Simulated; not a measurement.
EuAg3 in the AuCu3-type structure

Computed with an electronic-structure code (plane waves, PAW, 420 eV cutoff): PBE, scalar-relativistic, collinear spin, 8×8×8 k-mesh, Gaussian smearing of 0.05 eV; PAW files: the program's generated set soft_2.

```cif
data_structure
_symmetry_space_group_name_H-M 'Pm-3m'
_symmetry_Int_Tables_number 221
_cell_length_a 4.5135
_cell_length_b 4.5135
_cell_length_c 4.5135
_cell_angle_alpha 90.000
_cell_angle_beta 90.000
_cell_angle_gamma 90.000
_cell_volume 91.95
loop_
_atom_site_label
_atom_site_type_symbol
_atom_site_symmetry_multiplicity
_atom_site_Wyckoff_symbol
_atom_site_fract_x
_atom_site_fract_y
_atom_site_fract_z
_atom_site_occupancy
Eu1 Eu 1 a 0.00000 0.00000 0.00000 1
Ag1 Ag 3 c 0.00000 0.50000 0.50000 1
```

The cell came from substitution into a structure type; no database entry of this phase was matched, which doesn't show that none exists.

Magnetic state: ferromagnetic, site spin moments Eu 6.77 μB.

The cell above was scaled in volume, its shape and atoms being fixed by the lattice's symmetry. Energies are counted from the cell above.

| V (Å³/atom) | ΔE (meV/atom) | P (GPa) | largest moment (μB) |
| --- | --- | --- | --- |
| 21.72 | ? | ? | ? |
| 22.07 | 6.3 | 2.3 | 6.75 |
| 22.53 | 1.5 | 1.1 | 6.76 |
| 22.99 | 0.0 | 0.0 | 6.77 |
| 23.45 | 1.3 | -0.9 | 6.78 |
| 23.91 | 5.0 | -1.7 | 6.78 |
| 24.60 | 14.7 | -2.7 | 6.79 |
| 25.29 | 28.3 | -3.6 | 6.81 |

Question: Fill in the withheld row.

Answer: ΔE (meV/atom): 12.2, P (GPa): 3.2, largest moment (μB): 6.75.

Question: What do the points give for the equilibrium volume, the bulk modulus and its pressure derivative (third-order Birch–Murnaghan)?

Answer: V0 = 23.00 Å³/atom, B0 = 49 GPa, B0′ = 5.5.

B0·V0 = 48.9 GPa × 23.00 Å³ = 7.02 eV/atom sets the scale: near the minimum ΔE ≈ ½ B0 V0 x², with x = V/V0 − 1, and a pressure of 0.5 GPa squeezes the volume by about 1 %. At the ends of the curve: x = −5.5 % predicts 10.8 meV/atom and the run gives 12.2; x = +10.0 % predicts 34.8 meV/atom and the run gives 28.3. The curve is steeper than the parabola on the compressed side and flatter on the expanded side: the bulk modulus rises with pressure.

Without a U the 4f levels of Eu lie too near the Fermi level, so their share of the states there, and what hangs on it, is overstated. For elements this heavy, spin–orbit coupling would shift levels and gaps; it isn't included here. The run wasn't fully tested for a lower electronic state. Site moments are of spin, integrated over atomic spheres. The moments were started parallel, and the real magnetic order may be another. The run is a metal.

Timing: 8 of the runs behind this (inputs of 4 atoms) needed 14 to 49 s of wall time each (median 15 s), on 2 threads of Arm Neoverse V2. Launch command: `dft run input.yaml --threads 2 --pin off --max-ram 2662MiB --backend cpu --events-out ev --progress --plain --runs-dir out`. The hosts were shared, so the times are rough. The program was a development build.
